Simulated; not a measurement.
Nb2O5 (space group C2)

```xyz
7
Lattice="2.9154 -2.4944 0.0000 2.9154 2.4944 0.0000 -2.5587 0.0000 5.0818" Properties=species:S:1:pos:R:3 pbc="T T T"
Nb     2.8967     0.2225     3.6035
Nb     0.3754     0.2225     1.4783
O      1.6361    -1.1407     2.5409
O      0.8379     1.0224     3.3251
O      2.4342     1.0224     1.7567
O     -1.4083     0.3531     4.8541
O      4.6804     0.3531     0.2277
```

The slice is a (100) plane (indices of the conventional cell) through the point (0.364, 0.774, 0.346) (fractional), spanned by u = [1 -1 0] and v = [001] in vectors of this cell: u (4.99 Å) and v (5.69 Å, at 90° to u). It covers one period; positions are fractions (u, v).

Level of theory: LDA (plane waves to 420 eV, PAW, scalar-relativistic). k mesh 9×9×7. Inside the PAW spheres the values are not all-electron values, and peaks at nuclei hang on which shells count as valence. Nb2O5 is run without spin polarisation. Nb2O5 was relaxed with its symmetry unable to fall. This structure of Nb2O5 comes from the Materials Project and wasn't matched to a measured cell, so whether it has been observed is unchecked.

Three fields on this plane, each scaled to ten steps between its own extremes (0 low, 9 high; the total valence density on a logarithmic scale, the potential cut 8 eV below its top; x marks points blanked near nuclei; v = 0 in the bottom row):

Map A
```
|xxx57653000xxx00xx|
|xxx77652000xxx00xx|
|67888752000xxx0004|
|899987630000000026|
|899998752000000047|
|999998765300001367|
|99999987642xx13568|
|9999988764xxxx3678|
|8999888763xxxx3578|
|7778777763xxxx3567|
|445666666420014555|
|xx234456654333454x|
|xx001345555545564x|
|1000012xx356666654|
|200000xxxxx6666664|
|300000xxxxx5666665|
|210011xxxxx3455653|
|xxx233xxxx111134xx|
|xxx3554320000000xx|
|xxx3665410000000xx|
```

Map B
```
|xxx93000015xxx35xx|
|xxx72000027xxx42xx|
|99730000026xxx4149|
|531000000124552014|
|000000000011110000|
|000000001233322100|
|00000001467xx75200|
|0000000158xxxx7300|
|0000000169xxxx7200|
|3210000047xxxx5112|
|874100001368852137|
|xx720001001232027x|
|xx620146531000038x|
|9731038xx962000368|
|321016xxxxx6100123|
|110017xxxxx8200001|
|653117xxxxx7200246|
|xxx314xxxx941027xx|
|xxx7115897311128xx|
|xxx9202431245327xx|
```

Map C
```
|xxx74223468xxx88xx|
|xxx53112479xxx98xx|
|77532002469xxx8767|
|443100013589997544|
|221000013567775432|
|111100023567765421|
|11211012468xx86421|
|2222211257xxxx7532|
|3333211357xxxx7533|
|5543211247xxxx7545|
|776432234578875567|
|xx754334455665457x|
|xx764456655443457x|
|8876567xx865323467|
|666567xxxxx5322356|
|665568xxxxx6422345|
|876567xxxxx6433467|
|xxx656xxxx864446xx|
|xxx7556787766568xx|
|xxx8534566788878xx|
```

Problem. Assign the maps to these fields: electron localisation function (ELF); valence electron density; electrostatic potential energy of an electron, from the cell's mean.

Solution. A is the electrostatic potential energy of an electron, from the cell's mean; B is the electron localisation function (ELF); C is the valence electron density.
